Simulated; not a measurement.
Input:

Input:
```yaml
crystal:
  lattice:
    - [-2.640737177, 2.640737177, 2.640737177]
    - [2.640737177, -2.640737177, 2.640737177]
    - [2.640737177, 2.640737177, -2.640737177]
  atoms:
    - { symbol: K, position: [0.0, 0.0, 0.0] }
kpoints:
  mp_grid: { grid: [11, 11, 11] }
  band_path:
    path:
      - [[0.0, 0.0, 0.0], [0.5, -0.5, 0.5], [0.0, 0.0, 0.5], [0.0, 0.0, 0.0], [0.25, 0.25, 0.25], [0.5, -0.5, 0.5]]  # Γ-H-N-Γ-P-H
      - [[0.25, 0.25, 0.25], [0.0, 0.0, 0.5]]  # P-N
    npoints: 18
basis: { xc_grid: 2 }
hamiltonian:
  xc: pbe
  pseudopotentials: { kind: paw }
scf:
  n_extra_bands: 8
  convergence: { dr2_threshold: 0.0000000001 }
  occupations: { method: gaussian, width: 0.1 }
checkpoint: { write: metal.run }
output:
  forces: true
  stress: true
  eigenvalues: true
  cutoff_correction: 700 eV
  dos:
    e_range: [-15.0, 12.0]
    de: 0.05
    nscf_kmesh: { grid: [17, 17, 17] }
    projected: { site_lists: { cell: [K] } }
```

Output (shortened):

```
Pseudopotential: K, paw, valence charge 9
Functional definition: PBE
Crystal: 1 atoms, lattice volume = 73.661 Å³
Basis set: ecut = 420 eV, 1433 PW (Γ), exchange–correlation on 64×64×64 points (8 copies of the dense FFT grid, shifted against one another)
Bands: 13, of which v1, the nominal top of the filled ones, is band 5 counted from 1 (4 counted from 0)
Symmetry: 48 space group operations
Space group: Im-3m (ITA 229), of the structure as read, at distance tolerance 4.2e-5 Å
k-points: 56 of 1331
SCF iter   1: F=—  HF=-1537.787169 eV  |F-HF|=—  |Δ(HF+E_count)|=         —  Δρ=3.01e-4  dr2=3.39e-5  ethr=1.77e-3  ⟨swp⟩=6.1  Hψ=4912  notcnv=0
preconditioner: auto → Kerker (q_TF=auto, 1.922 Å⁻¹)
SCF iter   2: F=—  HF=-1537.787190 eV  |F-HF|=—  |Δ(HF+E_count)|=   2.09e-5  Δρ=2.45e-4  dr2=4.40e-5  ethr=3.76e-7  ⟨swp⟩=2.3  Hψ=1475  notcnv=0
SCF iter   3: F=—  HF=-1537.787257 eV  |F-HF|=—  |Δ(HF+E_count)|=   6.66e-5  Δρ=8.73e-5  dr2=6.73e-6  ethr=3.76e-7  ⟨swp⟩=2.0  Hψ=741  notcnv=0
SCF iter   4: F=—  HF=-1537.787274 eV  |F-HF|=—  |Δ(HF+E_count)|=   1.77e-5  Δρ=4.18e-5  dr2=9.79e-7  ethr=7.47e-8  ⟨swp⟩=2.0  Hψ=749  notcnv=0
SCF iter   5: F=—  HF=-1537.787274 eV  |F-HF|=—  |Δ(HF+E_count)|=   7.44e-8  Δρ=1.26e-5  dr2=1.14e-7  ethr=1.09e-8  ⟨swp⟩=2.0  Hψ=668  notcnv=0
SCF iter   6: F=—  HF=-1537.787274 eV  |F-HF|=—  |Δ(HF+E_count)|=   1.34e-8  Δρ=1.57e-6  dr2=2.22e-9  ethr=1.26e-9  ⟨swp⟩=2.5  Hψ=799  notcnv=0
SCF iter   7: F=-1537.787274 eV  HF=-1537.787274 eV  |F-HF|=6.34e-11  |Δ(HF+E_count)|=   1.74e-9  Δρ=2.75e-7  dr2=6.14e-11  ethr=1.11e-12  ⟨swp⟩=5.8  Hψ=3841  notcnv=0
SCF 1 converged in 7 iterations: F = -1537.787274 eV  dr2 = 6.14e-11
NSCF: frozen V_eff on 110 k-points
NSCF: frozen V_eff on 165 k-points
SCF converged after 7 iterations
Free energy (F): -1537.787274 eV
Harris-Foulkes:  -1537.787274 eV  (|F-HF|=6.34e-11)
Internal energy: -1537.784252 eV  (E = F + TS)
E sigma→0 (E₀):  -1537.785763 eV
Entropy (-TS):   -0.003023 eV (-3.023 meV/atom)
Estimated correction to a cutoff of 700 eV: -0.000053 eV
Fermi energy:    1.781471 eV
--- Per-component energies (eV) ---
  E_band       = -142.928436
  E_kinetic    = 252.209872
  E_local      = -754.803964  (includes V_loc(G=0)·N_el)
  E_nonlocal   = 12.933569
  E_hartree    = 269.341381
  E_xc         = -133.770070
  E_vxc        = -163.055499  (∫ρ·V_xc dr)
  E_paw        = -781.847264  (= ΣΔE_a)
  E_vpaw       = -28.895339  (= ΣTr[D̂ρ^β])
  E_aug_tail   = -0.000003  (compensation charges beyond the density's cutoff)
  E_ewald      = -401.847771
  E_smearing   = -0.003023  (= −TS)
  E_closure    = 0.000000  (closes the sum)
  Σ components = -1537.787274   (vs F -1537.787274, Δ=0.00e0)
  [band-id]    e_kinetic+e_local+e_nonlocal+2·e_hartree+e_vxc+e_vpaw+e_augmentation_tail = -142.928604   (vs E_band -142.928436, Δ=-1.69e-4)
--- Forces (eV/Å), atoms counted from 1 ---
  atom   1  K      0.00000000     0.00000000     0.00000000
  max |Σ_I F_I| component: 0.0 eV/Å
--- Stress (GPa, compression-positive) ---
        0.000019       0.000000       0.000000
        0.000000       0.000019       0.000000
        0.000000       0.000000       0.000019
  P = ⅓ Tr σ = 0.0000 GPa (0.000 kbar)
--- Band table (eV; the first three rows and the last of 56) ---
  k-point 0: bands = ["-30.3751", "-13.8256", "-13.8256", "-13.8256", "-0.3995", "6.0364", "6.0364", "6.0364", "6.9323", "6.9323", "9.6880", "9.6880", "9.6880"]
  k-point 1: bands = ["-30.3748", "-13.8310", "-13.8274", "-13.8256", "-0.2970", "5.8792", "5.9047", "6.1171", "6.7608", "6.9065", "9.8045", "9.9394", "10.0162"]
  k-point 2: bands = ["-30.3740", "-13.8455", "-13.8323", "-13.8256", "0.0054", "5.2875", "5.6081", "6.3560", "6.6982", "6.8726", "9.6878", "9.7150", "10.5727"]
  k-point 55: bands = ["-30.3680", "-13.8740", "-13.8731", "-13.8731", "3.2998", "3.4681", "5.1997", "5.2121", "5.2121", "7.4946", "7.9819", "8.1078", "8.1078"]
```

Cost: very roughly 12 core-seconds on shared cores.

The cell was relaxed with PBE under the symmetry of its start.

Potentials: the later of the program's two PAW sets.

The program is a plane-wave DFT code.
